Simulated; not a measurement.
ScOF:
```
ScOF
1.0
    5.15368     0.00000     0.00000
    0.00000     5.12457     0.00000
   -0.90451     0.00000     5.13438
Sc O F
4 4 4
Cartesian
  3.30438   2.41892   1.47884
  0.94478   2.70565   3.65553
  1.39704   4.98120   1.08835
  2.85213   0.14337   4.04603
  2.79127   3.82398   0.06130
  1.45790   1.30060   5.07308
  1.91015   1.26169   2.50589
  2.33901   3.86288   2.62849
  4.26242   1.67708   3.38381
 -0.01325   3.44749   1.75057
 -0.46550   4.23937   4.31776
  4.71467   0.88520   0.81662
```

This is the PBEsol-relaxed structure. x, y and z are the axes in which the lattice vectors are written.

Q: All from PBEsol (plane waves, PAW), unless another level is named. Predict the electronic dielectric constant ε∞ (DFPT).

A: 3.33 (xx), 4.06 (yy), 3.96 (zz).

Q: And the Born charges (a third of the trace)?

A: Sc +3.68, O -2.31, F -1.36 e.

Q: What about the static dielectric constant ε0 (ions relaxed, cell fixed)?

A: 9.24 (xx), 15.5 (yy), 14.3 (zz).

Space group P2_1/c. The first step of the workflow began from a Materials Project structure, measured or hypothetical; the Crystallography Open Database copy checked does not list it. Its standing as an ambient phase is unchecked. The cell was relaxed with PBEsol under the symmetry of its start; of distortions, only those at the zone centre were tested. The run is not spin-polarised.

Potentials: the later of the program's two PAW sets.
